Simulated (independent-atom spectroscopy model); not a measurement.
Simulated ion backscattering from a thin film (Rutherford cross sections with L'Ecuyer screening, mean atomic weights, no energy loss or resonances); ideal resolution, and atoms about as light as the ion give no peak. Conditions: 2 MeV ⁴He ions, scattering angle 170°.

Problem. Which composition gives this spectrum?

```tsv
energy (keV)	relative intensity
725	38.0
1131	42.3
1344	44.0
1568	100.0
```

In this model the signal per atom, relative to the largest, is 0.0633 for the peak at 725, 0.211 for the peak at 1131, 0.440 for the peak at 1344, 1.00 for the peak at 1568.

A. Ca₂ZnSi₂O₇
B. Ca₂Zn₂Si₃O₆
C. Ca₂Zn₃Si₂O₅
D. CaZnSi₂O₆

Solution. D. Assignments: 725 O, 1131 Si, 1344 Ca, 1568 Zn. Intensity over signal per atom gives O 38.0/0.0633 ≈ 600, Si 42.3/0.211 ≈ 200, Ca 44.0/0.440 ≈ 100, Zn 100.0/1.00 ≈ 100, in the ratio 6 : 2 : 1 : 1.
